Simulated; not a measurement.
**TiGe2 and its competing phases**

These are results of an electronic-structure code, DFT PBE, scalar-relativistic, plane waves, PAW, not measurements. All cells share a 420 eV cutoff and Γ-centred k meshes spaced at most about 0.3 Å⁻¹ (about 0.25 or finer for metals, 2π included). No spin polarisation.

The zero of energy is the elements' standard structures at the same level; no fitted shifts are applied.

Temperature and zero-point effects are left out.

The competitors are the elements and 6 reference phases of this chemical system (from databases or known types: Ti3Ge, Ti5Ge3, Ti5Ge4, Ti6Ge5, TiGe, TiGe2), relaxed at the same level; other known phases may be missing.

The candidate was reached from: random cell.

Space group P4/mmm (No. 123). a = 4.570 Å, b = 4.570 Å, c = 2.785 Å, α = 90.00°, β = 90.00°, γ = 90.00°
| atom | site | symmetry | x | y | z |
| --- | --- | --- | --- | --- | --- |
| Ti | 1a | 4/mmm | 0.0000 | 0.0000 | 0.0000 |
| Ge | 2e | mmm. | 0.0000 | 0.5000 | 0.5000 |

Task: Where does it stand against these competitors?

Result: Not the lowest form: another structure of the same formula lies lower. Its formation energy is -0.224 eV/atom. The lowest competing phase at this composition is this:

```json
{"phase": "TiGe2", "space group": "Fddd (No. 70)", "source": "COD", "share of atoms": "1.0000", "ΔE_f (eV/atom)": "-0.424"}
```

The candidate lies 200 meV/atom above this phase (199 meV/atom from unrounded values). The candidate matches no cell in the subsets of the Crystallography Open Database and the Materials Project at hand. It is metastable at best. Whether it is a true minimum wasn't tested by phonons.
